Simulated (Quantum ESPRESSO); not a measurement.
# Rb2GeF6: field gradients at the nuclei

```
CELL_PARAMETERS angstrom
      5.89633     0.00000     0.00000
     -2.94817     5.10637     0.00000
      0.00000     0.00000     9.57353
ATOMIC_POSITIONS crystal
  Rb 0.00000 0.00000 0.09578
  Rb 0.00000 0.00000 0.59578
  Rb 0.66667 0.33333 0.37383
  Rb 0.33333 0.66667 0.87383
  Ge 0.66667 0.33333 0.75700
  Ge 0.33333 0.66667 0.25700
  F  0.52256 0.47744 0.64594
  F  0.04512 0.52256 0.14594
  F  0.52256 0.04512 0.64594
  F  0.47744 0.52256 0.14594
  F  0.95488 0.47744 0.64594
  F  0.47744 0.95488 0.14594
  F  0.18583 0.81417 0.36186
  F  0.37166 0.18583 0.86186
  F  0.18583 0.37166 0.36186
  F  0.81417 0.18583 0.86186
  F  0.62834 0.81417 0.36186
  F  0.81417 0.62834 0.86186
```
The cell comes from the Materials Project (a computed structure). It is Rb2GeF6 in P6₃mc; whether this form has been observed was not checked. Stability against distortions was not tested. Forces on the atoms reach 0.31 eV/Å at this level.

Principal values are ordered |Vxx| ≤ |Vyy| ≤ |Vzz|, η = (Vxx − Vyy)/Vzz, and C_Q = eQVzz/h is given by its size. Cores are frozen. Against all-electron runs on small test molecules, this scheme's |Vzz| missed by −6 to +4 % (−29 % in KF) on F. Rb, Ge had no test against all-electron runs. Static lattice: thermal averaging is not included.

Quadrupole moments taken as inputs (sizes, barn, from the tables of PySCF and pymatgen): ⁸⁵Rb 0.276, ⁷³Ge 0.196.

What do the calculations give at each independent site (field gradients by the PAW reconstruction of the field gradient on a scalar-relativistic PBE ground state (a modified build of Quantum ESPRESSO, JTH datasets), 22.5 Ha, k-mesh 5×5×3 through Γ)?


| site | site symmetry | Vzz (a.u.) | η_Q | ∣C_Q∣ (MHz) |
|---|---|---|---|---|
| Rb1 (atoms 1, 2) | 3m | 0.170 | 0.00 | 11.0 (⁸⁵Rb) |
| Rb2 (atoms 3, 4) | 3m | -0.051 | 0.00 | 3.31 (⁸⁵Rb) |
| Ge (atoms 5, 6) | 3m | 0.049 | 0.00 | 2.28 (⁷³Ge) |
| F1 (atoms 7, 8, 9, 10, 11, 12) | m | 1.316 | 0.01 | – |
| F2 (atoms 13, 14, 15, 16, 17, 18) | m | 1.428 | 0.08 | – |
